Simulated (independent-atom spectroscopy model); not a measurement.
# Ion backscattering of LuTe₃

Material: LuTe₃, density 7.732 g/cm³ (from a DFT-relaxed cell). Simulated ion backscattering from a thin film (Rutherford cross sections with L'Ecuyer screening, mean atomic weights, no energy loss or resonances); ideal resolution, and atoms about as light as the ion give no peak.

Conditions: 2 MeV ⁴He ions, scattering angle 160°.

```
energy (keV)  assignment  relative intensity  kinematic factor  cross section (b/sr)
        1771          Te               100.0            0.8854                  3.68
        1830          Lu                61.9            0.9151                  6.84
```
